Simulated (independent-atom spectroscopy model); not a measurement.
Calculated for a thin film: kinematic factor at the mean atomic weight, Rutherford cross section in the laboratory frame with L'Ecuyer screening, area = atoms × cross section. Energy loss, isotope splitting and nuclear resonances are left out, resolution is ideal, and atoms about as light as the ion give no peak. Conditions: 2 MeV ⁴He ions, scattering angle 165°.

Problem. Which composition gives this spectrum?

```csv
energy (keV),relative intensity
1744,79.4
1826,80.7
1845,100.0
```

In this model the signal per atom, relative to the largest, is 0.397 for the peak at 1744, 0.807 for the peak at 1826, 1.00 for the peak at 1845.

A. YbInPt
B. Yb₂In₂Pt
C. YbIn₄Pt
D. YbIn₂Pt

Solution. D. Assignments: 1744 In, 1826 Yb, 1845 Pt. Intensity over signal per atom gives In 79.4/0.397 ≈ 200, Yb 80.7/0.807 ≈ 100, Pt 100.0/1.00 ≈ 100, in the ratio 2 : 1 : 1.
